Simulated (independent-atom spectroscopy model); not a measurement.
# X-ray reflectivity of GaAs / InP

Calculated: specular X-ray reflectivity by Parratt recursion with Névot-Croce roughness and Henke factors; no beam divergence or background; θ is the grazing angle of incidence, not 2θ. Photon energy 17479.3 eV; layers from the top.

```
layer  density (g/cm³)  thickness (nm)  roughness of its top (nm)
 GaAs             5.05            13.2                       0.11
  InP             4.81       substrate                       0.37
```

```tsv
θ (°)	log₁₀ R
0.08	-0.03
0.11	-0.06
0.14	-0.35
0.17	-1.00
0.2	-1.57
0.23	-1.91
0.26	-2.08
0.29	-2.28
0.32	-2.55
0.35	-2.77
0.38	-2.87
0.41	-2.95
0.44	-3.09
0.47	-3.29
0.5	-3.43
0.53	-3.48
0.56	-3.53
0.59	-3.64
0.62	-3.80
0.65	-3.90
0.68	-3.93
0.71	-3.96
0.74	-4.06
0.77	-4.19
0.8	-4.27
0.83	-4.30
0.86	-4.32
0.89	-4.40
0.92	-4.51
0.95	-4.58
0.98	-4.61
1.01	-4.63
1.04	-4.69
1.07	-4.78
1.1	-4.85
1.13	-4.87
1.16	-4.89
1.19	-4.94
1.22	-5.02
1.25	-5.09
1.28	-5.11
1.31	-5.13
1.34	-5.17
1.37	-5.24
1.4	-5.30
1.43	-5.33
1.46	-5.35
1.49	-5.38
1.52	-5.44
1.55	-5.49
1.58	-5.52
1.61	-5.54
1.64	-5.58
1.67	-5.62
1.7	-5.67
1.73	-5.71
1.76	-5.73
1.79	-5.76
1.82	-5.80
1.85	-5.84
```

The reflectivity stays below one half from 0.14° on. Away from its ends the grid shows no minima deeper than 0.02 in log₁₀ R, and log₁₀ R is -5.8 at 1.85°.
